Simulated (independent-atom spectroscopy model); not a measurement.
Calculated by the mixture rule from the Elam, Ravel and Sieber tables (narrow beam). Densities come from database cells, mostly DFT-relaxed, and some compounds are hypothetical. Photon energy 140.5 keV.

Q: Order these materials by narrow-beam half-value layer (mm), smallest first.
A. NdErFe₁₇ (8.055 g/cm³)
B. Ho₃Se₃N (7.402 g/cm³)
C. LaI₂ (6.07 g/cm³)
D. Li₂Fe₃Co₃O₁₂ (4.154 g/cm³)
E. EuSb₁₂Os₄ (8.749 g/cm³)
F. La₂Al₃Ge (4.818 g/cm³)

A: E (0.675), B (0.879), C (1.31), A (1.76), F (2.06), D (8.90).
